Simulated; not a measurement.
Data:

V₂Cu₂O₇:
```yaml
crystal:
  lattice:
    - [3.16503, 10.18998, 0.00000]
    - [-3.16503, 10.18998, 0.00000]
    - [-3.16502, 0.00000, 4.35076]
  atoms:
    - { symbol: V, position: [0.78040, 0.37024, 0.19275] }
    - { symbol: V, position: [0.18701, 0.16235, 0.80725] }
    - { symbol: V, position: [0.83765, 0.81299, 0.30725] }
    - { symbol: V, position: [0.62976, 0.21960, 0.69275] }
    - { symbol: Cu, position: [0.29660, 0.78114, 0.25732] }
    - { symbol: Cu, position: [0.71155, 0.71072, 0.74268] }
    - { symbol: Cu, position: [0.28928, 0.28845, 0.24268] }
    - { symbol: Cu, position: [0.21886, 0.70340, 0.75732] }
    - { symbol: O, position: [0.90059, 0.34941, 0.50000] }
    - { symbol: O, position: [0.65059, 0.09941, 0.00000] }
    - { symbol: O, position: [0.02014, 0.05346, 0.30017] }
    - { symbol: O, position: [0.39636, 0.03003, 0.69982] }
    - { symbol: O, position: [0.96997, 0.60364, 0.19982] }
    - { symbol: O, position: [0.94654, 0.97986, 0.80017] }
    - { symbol: O, position: [0.48263, 0.55218, 0.11401] }
    - { symbol: O, position: [0.08381, 0.38138, 0.88599] }
    - { symbol: O, position: [0.61862, 0.91619, 0.38599] }
    - { symbol: O, position: [0.44782, 0.51737, 0.61401] }
    - { symbol: O, position: [0.47622, 0.27393, 0.39641] }
    - { symbol: O, position: [0.07966, 0.67019, 0.60359] }
    - { symbol: O, position: [0.32981, 0.92034, 0.10359] }
    - { symbol: O, position: [0.72607, 0.52378, 0.89641] }
```
The run is spin-polarised.

This is the PBEsol-relaxed structure.

Q: All from DFT-PBEsol with PAW potentials, unless another level is named. Estimate the magnetic order.

A: antiferromagnetic.

Space group Fdd2. The first step of the workflow began from a Materials Project structure, measured or hypothetical; the Crystallography Open Database files this formula in space group No. 43, but the cells were not matched. Whether it is the stable phase at ambient conditions was not checked. The cell was relaxed with PBEsol under the symmetry of its start, as lowered by the spin order; its stability against distortions is not shown here. The final state is antiferromagnetic, chosen from 2 collinear starts compared before relaxation (ties went to the first, and starts can fall back to one state), not a proven ground state. No Hubbard U is applied.

Potentials: the later of the program's two PAW sets.
